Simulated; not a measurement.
Monolayer WAs$_{4}$Si$_{2}$ (MA2Z4 (prismatic core, outer Z over the empty site)-type, P-6m2 in the vacuum cell, 7 atoms) under equal strain ε along x and y, atoms relaxed, the unnamed program at the PBE level (PAW). Strained cells keep size and symmetry, so buckling is not allowed; words on stability below refer to the unstrained layer.

| ε (%) | tension xx (N/m) | gap on the k-mesh (eV) |
|---|---|---|
| -4 | -10.69 | 0.56 |
| -2 | -5.00 | 0.59 |
| 0 | 0.00 | 0.49 |
| 2 | ? | ? |
| 4 | 8.19 | 0.29 |

### Question
Fit the shown tensions and predict the withheld one.

### Answer
A parabola gives σ = 0.01 + 235.9ε + (-789)ε² N/m, whose slope estimates C11 + C12. At ε = 0.02 that is 4.41 N/m. The run itself gave 4.38 N/m.

### Question
Do the same for the gap, with a straight line.

### Answer
E_g = 0.46 + (-3.70)ε eV gives 0.39 eV. The run gave 0.43 eV.

The layer was typed in or built on a layer type; whether it exists free-standing was not checked. The cell was relaxed with PBE under the symmetry of its start; whether a distortion lowers the energy is not shown. The run is not spin-polarised. Scalar-relativistic: spin–orbit coupling is off unless named, which matters more the heavier the elements.

Potentials: the later of the program's two PAW sets.
